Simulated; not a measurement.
Data:

BP:
```
BP
1.0
    0.00000     2.14430     2.14430
    2.14430     0.00000     2.14430
    2.14430     2.14430     0.00000
P B
1 1
Direct
  0.00000   0.00000   0.00000
  0.50000   0.50000   0.50000
```

This is the PBEsol-relaxed structure.

**Question.** All from PBEsol (plane waves, PAW), unless another level is named. Estimate the electronic character.

**Answer.** metallic (no gap).

**Question.** Next, the density of states at the Fermi level?

**Answer.** 0.35 states/eV per atom (mean over ±0.08 eV).

**Question.** Next, the formation energy from the elements (no fitted shifts)?

**Answer.** 541 meV/atom.

Space group Fm-3m (rock salt). The start of the workflow was typed in or built on a structure type; neither database checked (COD, Materials Project) lists it. It is not the phase usual at ambient conditions (space group No. 216). The cell was relaxed with PBEsol under the symmetry of its start; of distortions, only those at the zone centre were tested. Its formation energy is positive at this level, so the cell may be metastable or incomplete. The references are the lowest solids computed at this level, not always the standard phases.

Potentials: the earlier of the program's two PAW sets. The files were generated under PBE; for other functionals the program regenerates the frozen cores, and for LDA and PBEsol the local potential too.
